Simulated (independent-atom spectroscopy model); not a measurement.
## Electron backscattering and penetration of LiBiPd₂O₄

Material: LiBiPd₂O₄, density 7.866 g/cm³ (from a cell in the Crystallography Open Database). Monte Carlo simulation with 6000 electron tracks, free-atom Dirac elastic cross sections and the Joy-Luo stopping power; no straggling, secondaries or channelling.

Beam tilt 60° from the normal.

| beam (keV) | backscatter coefficient | mean exit energy / beam energy | depth holding 99 % of tracks (nm) | median deposition depth (nm) | radius holding 90 % of exits (nm) |
| --- | --- | --- | --- | --- | --- |
| 2 | 0.51 | 0.73 | 35 | 7.4 | 21 |
| 3 | 0.52 | 0.75 | 59 | 14 | 36 |
| 5 | 0.52 | 0.77 | 130 | 31 | 76 |

Run: 0.26 s of CPU time on 1 thread of Intel(R) Xeon(R) Processor @ 2.60GHz (shared host), peak memory 0.87 GiB.
